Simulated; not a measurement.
B2Ru in space group P6/mmm (No. 191; Ru on 1a, B on 2d), PBEsol in a plane-wave PAW code, all energies at zero smearing, with the estimated change up to a 700 eV cutoff added, with one set of potentials and settings (totals compare only within such a set). Cell of 3 atoms (1 Ru, 2 B): -6121.502 eV.

```tsv
element	reference phase	E (eV/atom)
Ru	P6_3/mmc, 2 atoms in the cell	-5816.5470
B	R-3m, 12 atoms in the cell	-152.6704
```

Formation energy per atom, worked out: (-6121.502 − 1×(-5816.5470) − 2×(-152.6704))/3 = 0.129 eV/atom (12 kJ per mol of atoms), at 0 K, without zero-point energy or fitted corrections.

The cell is a constructed one: a structure type filled with these elements; neither database checked (COD, Materials Project) lists it. COD files the formula under space group No. 59. Whether it is the stable phase at ambient conditions was not checked. Symmetry was held in the PBEsol relaxation; whether a distortion lowers the energy is not shown. The run is not spin-polarised. The references are the lowest solids computed at this level, not always the standard phases.

Potentials: the earlier of the program's two PAW sets. The files were generated under PBE; for other functionals the program regenerates the frozen cores, and for LDA and PBEsol the local potential too.
